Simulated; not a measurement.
Input, command and steps of a relaxation.

```yaml
crystal:
  lattice:
    - [1.7693014812, -2.5842417992, 0.0]
    - [1.7693014812, 2.5842417992, 0.0]
    - [0.0, 0.0, 4.7054239334]
  atoms:
    - { symbol: Bi, position: [0.0, 0.0, 0.0] }
    - { symbol: W, position: [0.5, 0.5, 0.5] }
basis:
  ecutwfc: 420
kpoints:
  mp_grid: { grid: [14, 14, 10] }
hamiltonian:
  xc: pbe
scf:
  occupations: { method: gaussian, width: 0.1 }
output:
  forces: true
  stress: true
  eigenvalues: true
relax:
  adjacent_minimum: "off"
  f_tol: 0.01
  max_steps: 60
  cell: { stress_tol: 0.1 }
```

```bash
dft run input.yaml --threads 1 --pin off --max-ram 1331MiB --backend cpu --events-out ev --progress --plain --runs-dir out
```

The calculation used DFT PBE, scalar-relativistic, plane waves, PAW.

Of 5 frames 4 are shown, positions in Å and forces in eV/Å; the SCF threshold varies from step to step. Steps run on the plane waves of an earlier cell, with a Pulay correction in the pressure. The basis is chosen afresh for the last frame, the zero of the energies, and at times for earlier ones too; energy and pressure step there, also at an unchanged geometry.

```xyz
2
Lattice="1.7693 -2.5842 0.0000 1.7693 2.5842 0.0000 0.0000 0.0000 4.7054" Properties=species:S:1:pos:R:3:forces:R:3 pbc="T T T" step=1 free_energy_over_end_meV_per_atom=0.10 pressure_GPa=0.10
Bi    0.0000    0.0000    0.0000    0.0000    0.0000    0.0000
W     1.7693    0.0000    2.3527    0.0000    0.0000    0.0000
2
Lattice="1.7646 -2.5864 0.0000 1.7646 2.5864 0.0000 0.0000 0.0000 4.7230" Properties=species:S:1:pos:R:3:forces:R:3 pbc="T T T" step=2 free_energy_over_end_meV_per_atom=0.03 pressure_GPa=-0.12
Bi    0.0000    0.0000    0.0000    0.0000    0.0000    0.0000
W     1.7646    0.0000    2.3615    0.0000    0.0000    0.0000
2
Lattice="1.7636 -2.5827 0.0000 1.7636 2.5827 0.0000 0.0000 0.0000 4.7227" Properties=species:S:1:pos:R:3:forces:R:3 pbc="T T T" step=3 free_energy_over_end_meV_per_atom=0.01 pressure_GPa=0.15
Bi    0.0000    0.0000    0.0000    0.0000    0.0000    0.0000
W     1.7636    0.0000    2.3613    0.0000    0.0000    0.0000
2
Lattice="1.7651 -2.5837 0.0000 1.7651 2.5837 0.0000 0.0000 0.0000 4.7218" Properties=species:S:1:pos:R:3:forces:R:3 pbc="T T T" step=5 free_energy_over_end_meV_per_atom=0.00 pressure_GPa=0.02
Bi    0.0000    0.0000    0.0000    0.0000    0.0000    0.0000
W     1.7651    0.0000    2.3609    0.0000    0.0000    0.0000
```

Spin–orbit coupling is left out, which can shift energies with elements as heavy as these.

Cost: the PBE cell relaxation behind this (2 atoms in its input) took 73 s of wall time on one thread (processor not recorded). The program was a development build.
